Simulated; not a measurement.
Q: AlN (rock salt, Fm-3m) is relaxed with plane-wave PAW LDA. What lattice parameters of the conventional cell result?

A: a = 4.011 Å.

Q: Is it a metal or does it have a gap at this level?

A: A gap of 4.71 eV, indirect.

This is a known high-pressure phase of the composition, computed here at zero pressure and temperature. The LDA relaxation kept the symmetry of its start; phonons on a q-mesh show no instability.

Potentials: the later of the program's two PAW sets.
